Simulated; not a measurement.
An unnamed-code run. Input:

Unnamed-code input:
```yaml
crystal:
  lattice:
    - [4.8822809605, 0.0, 0.0]
    - [0.0, 4.9714640642, 0.0]
    - [-0.0954018152, 0.0, 5.145319274]
  atoms:
    - { symbol: Ta, position: [0.7223105072, 0.7460111368, 0.0472198213] }
    - { symbol: Ta, position: [0.2776894928, 0.2460111368, 0.9527801787] }
    - { symbol: Ta, position: [0.7394132242, 0.2549986135, 0.4705632118] }
    - { symbol: Ta, position: [0.2605867758, 0.7549986135, 0.5294367882] }
    - { symbol: N, position: [0.9261910917, 0.6216996265, 0.3661272104] }
    - { symbol: N, position: [0.0738089083, 0.1216996265, 0.6338727896] }
    - { symbol: O, position: [0.9280677264, 0.1371135286, 0.1247105037] }
    - { symbol: O, position: [0.0719322736, 0.6371135286, 0.8752894963] }
    - { symbol: N, position: [0.5388821222, 0.5063690406, 0.7371031511] }
    - { symbol: N, position: [0.4611178778, 0.0063690406, 0.2628968489] }
    - { symbol: O, position: [0.5548069417, 0.0078080541, 0.7701557355] }
    - { symbol: O, position: [0.4451930583, 0.5078080541, 0.2298442645] }
kpoints:
  mp_grid: { grid: [6, 6, 6] }
hamiltonian:
  xc: r2scan
  pseudopotentials: { paw: { folder: ./paw }, kind: paw }
scf:
  occupations: { method: gaussian, width: 0.01 }
relax:
  f_tol: 0.002
  max_steps: 60
  cell: { stress_tol: 0.03 }
output: { eigenvalues: true }
```

Output (shortened):

```
Relaxation: its limit of steps is 60 (relax.max_steps)
Pseudopotentials: kind: paw
Pseudopotential: Ta, paw, valence charge 13
Pseudopotential: N, paw, valence charge 5
Pseudopotential: O, paw, valence charge 6
Functional definition: r2SCAN
Crystal: 12 atoms, lattice volume = 124.888 Å³
Basis set: ecut = 500 eV, 3153 PW (Γ), exchange–correlation on 144×160×160 points (64 copies of the dense FFT grid, shifted against one another)
Bands: 60, of which v1, the nominal top of the filled ones, is band 48 counted from 1 (47 counted from 0)
Symmetry: 2 space group operations
Space group: P21 (ITA 4), of the structure as read, at distance tolerance 5.0e-5 Å
k-points: 80 of 216 (time reversal used)
PAW frozen core: Ta, regenerated for the run's functional
PAW frozen core: N, regenerated for the run's functional
PAW frozen core: O, regenerated for the run's functional
Initial density: superposition of atomic densities (chi_scale 0.1, normalization cell, long waves kept (reshape's long-wave potential 0.03 eV rms))
Initial wavefunctions: pseudopotential atomic-orbital guess
Eigensolver: davidson
Functional: x = r2scan, c = r2scan; τ floored in thin density (d = 2e-4 eV/Å³)
all-band conjugate gradients solve this SCF's bands
SCF 1 converged in 10 iterations: F = -43608.286694 eV  dr2 = 2.05e-8
relax step   1: F+E_penalty+E_count = -43608.28669375 eV  Δ(F+E_penalty+E_count) = +0.000e0 eV  max|allowed force component| = 7.084e-3 eV/Å  Δτ_max = 0.0000 Å  P = -0.020 GPa  Ω = 124.888 Å³  (10 SCF iters, dr2 threshold 1.00e-7 eV, accepted)
density extrapolation: transplant  |δρ|_rms = 7.164e-2 e/Å³  SAD shift = 3.006e-4 e/Å³
Crystal: 12 atoms, lattice volume = 124.880 Å³
Initial density: handed on by an earlier stage of this run
Initial wavefunctions: those handed on with the density
SCF 2 converged in 5 iterations: F = -43608.286701 eV  dr2 = 6.62e-10
relax step   2: F+E_penalty+E_count = -43608.28670078 eV  Δ(F+E_penalty+E_count) = -7.024e-6 eV  max|allowed force component| = 1.580e-3 eV/Å  Δτ_max = 0.0002 Å  P = +0.004 GPa  Ω = 124.880 Å³  energy of the carried Pulay correction = +4.486e-6 eV  (5 SCF …
Crystal: 12 atoms, lattice volume = 124.880 Å³
Initial wavefunctions: pseudopotential atomic-orbital guess (no wavefunctions were taken with the density)
SCF 3 converged in 4 iterations: F = -43608.286696 eV  dr2 = 5.25e-12
relax step   3: F+E_penalty+E_count = -43608.28669577 eV  Δ(F+E_penalty+E_count) = +5.011e-6 eV  max|allowed force component| = 1.577e-3 eV/Å  Δτ_max = 0.0000 Å  P = +0.004 GPa  Ω = 124.880 Å³  stress off target by 1.26e-2 GPa  SCF on the basis re-selected at …
SCF converged after 4 iterations
Stability not checked: this state was not tested for a lower state beside it, because too few of the mixer's solves of this state at the end of the SCF gave a …
Free energy (F): -43608.286696 eV
Harris-Foulkes:  -43608.286696 eV  (|F-HF|=7.28e-12)
Internal energy: -43608.286696 eV  (E = F + TS)
E sigma→0 (E₀):  -43608.286696 eV
Fermi energy:    15.134072 eV
--- Per-component energies (eV) ---
  E_band       = -520.016472
  E_kinetic    = 2760.614019
  E_local      = -4160.936270  (includes V_loc(G=0)·N_el)
  E_nonlocal   = 309.103604
  E_hartree    = 1467.654355
  E_xc         = -1741.625037
  E_vxc        = -1777.969719  (∫ρ·V_xc dr)
  E_paw        = -34509.752410  (= ΣΔE_a)
  E_vpaw       = -681.178135  (= ΣTr[D̂ρ^β])
  E_aug_tail   = 0.001273  (compensation charges beyond the density's cutoff)
  E_vtau       = 95.039986  (kinetic-family band-sum trace: ∫τ·v_τ [+ j·A + Jᵃ·Aᵃ] dr)
  E_ewald      = -7730.074055
  E_core_change = -3.272175  (= ΣΔE_core)
  E_smearing   =  0.000000  (= −TS)
  E_closure    =  0.000000  (closes the sum)
  Σ components = -43608.286696   (vs F -43608.286696, Δ=0.00e0)
--- Forces (eV/Å), atoms counted from 1 ---
  atom   1  Ta    -0.00148988     0.00048729     0.00094378
  atom   2  Ta     0.00148988     0.00048729    -0.00094378
  atom   3  Ta    -0.00036585    -0.00157659     0.00139761
  atom   4  Ta     0.00036585    -0.00157659    -0.00139761
  atom   5  N      0.00119416     0.00034585     0.00037747
  atom   6  N     -0.00119416     0.00034585    -0.00037747
  atom   7  O      0.00072696     0.00008795    -0.00079203
  atom   8  O     -0.00072696     0.00008795     0.00079203
  atom   9  N      0.00034562    -0.00050471    -0.00014206
  atom  10  N     -0.00034562    -0.00050471     0.00014206
  atom  11  O      0.00015940     0.00116382     0.00084683
  atom  12  O     -0.00015940     0.00116382    -0.00084683
  max |Σ_I F_I| component: 7.21e-6 eV/Å
--- Stress (GPa, compression-positive) ---
       -0.002219       0.000000      -0.003832
        0.000000       0.012637       0.000000
       -0.003838       0.000000       0.001696
  P = ⅓ Tr σ = 0.0040 GPa (0.040 kbar)
  The stress holds the Pulay correction. Without it, at fixed plane waves, as pw.x and ABINIT print it: P = -0.0924 GPa
  The stress includes an estimate of the error left by incomplete SCF convergence (largest component 0.0000 GPa).
--- Band table (eV; the first three rows and the last of 80) ---
  k-point 0: bands = ["-56.2196", "-56.2093", "-55.8519", "-55.8436", "-22.2706", "-22.1851", "-22.0596", "-22.0514", "-21.9787", "-21.8855", "-21.7464", "-21.7213", "-21.6964", "-21.6503", "-21.5743", "-21.5704", "-6.5512", "-5.7488", "-4.8694", "-4.7549", …
  k-point 1: bands = ["-56.2196", "-56.2094", "-55.8520", "-55.8436", "-22.2632", "-22.1805", "-22.0615", "-22.0409", "-21.9756", "-21.8862", "-21.7527", "-21.7263", "-21.6976", "-21.6622", "-21.5753", "-21.5722", "-6.4802", "-5.7641", "-4.8807", "-4.7619", …
  k-point 2: bands = ["-56.2195", "-56.2094", "-55.8520", "-55.8435", "-22.2475", "-22.1713", "-22.0642", "-22.0212", "-21.9648", "-21.8889", "-21.7684", "-21.7363", "-21.7008", "-21.6858", "-21.5774", "-21.5756", "-6.3052", "-5.8252", "-4.9054", "-4.7768", …
  k-point 79: bands = ["-56.2144", "-56.2144", "-55.8478", "-55.8478", "-22.2536", "-22.2536", "-22.0544", "-22.0544", "-21.9414", "-21.9414", "-21.7188", "-21.7188", "-21.6666", "-21.6666", "-21.5690", "-21.5690", "-5.9812", "-5.9812", "-4.9059", "-4.9059", …
  band table: 60 of 60 bands, residual norms ≤ 1.0e-3 eV
--- Relaxed structure (2 steps of the walk, 2 accepted, 1 SCFs on fresh bases) ---
  F+E_penalty+E_count = -43608.28669577 eV   max|allowed force component| = 1.577e-3 eV/Å   (the final SCF, on the basis selected at the relaxed cell)
to start a new deck from the relaxed geometry:
  cell:  # Å, volume = 124.8802 Å³
    - [4.882271950974658, 0.0, -3.09455392187916e-5]
    - [0.0, 4.9712365520459, 0.0]
    - [-0.09543425191464144, 0.0, 5.14525771733675]
  atoms:
    - { symbol: Ta, position: [0.7223230655096468, 0.745994761226019, 0.04722359588797112] }
    - { symbol: Ta, position: [0.27767693449035313, 0.2459947612260191, 0.9527764041120287] }
    - { symbol: Ta, position: [0.7394494509296132, 0.25501008588796253, 0.47058187704055476] }
    - { symbol: Ta, position: [0.2605505490703867, 0.7550100858879625, 0.5294181229594452] }
    - { symbol: N, position: [0.9262018845415079, 0.6217136343456853, 0.36611827742091796] }
    - { symbol: N, position: [0.07379811545849213, 0.12171363434568531, 0.6338817225790823] }
    - { symbol: O, position: [0.9280675538225669, 0.13710247507821285, 0.12472418766010546] }
    - { symbol: O, position: [0.07193244617743313, 0.6371024750782128, 0.8752758123398945] }
    - { symbol: N, position: [0.538847257432765, 0.5063757311646769, 0.7370884785663336] }
    - { symbol: N, position: [0.46115274256723515, 0.006375731164676919, 0.26291152143366636] }
    - { symbol: O, position: [0.554811580840924, 0.00780331239744323, 0.7701452929312008] }
    - { symbol: O, position: [0.4451884191590761, 0.5078033123974431, 0.22985470706879935] }
```

Cost: roughly 7 core-minutes on shared cores.

Space group P2_1. The start of the workflow was typed in or built on a structure type; neither database checked (COD, Materials Project) lists it. COD files the formula under space group No. 12, 14, 191, so this cell is another polymorph or a model. Whether it is the stable phase at ambient conditions was not checked. The r²SCAN relaxation kept the symmetry of its start; its stability against distortions is not shown here. No spin polarisation was allowed. Spin–orbit coupling is left out wherever it is not named.

Potentials: the earlier of the program's two PAW sets. The files were generated under PBE; for other functionals the program regenerates the frozen cores, and for LDA and PBEsol the local potential too.

The unnamed code is a plane-wave DFT program.
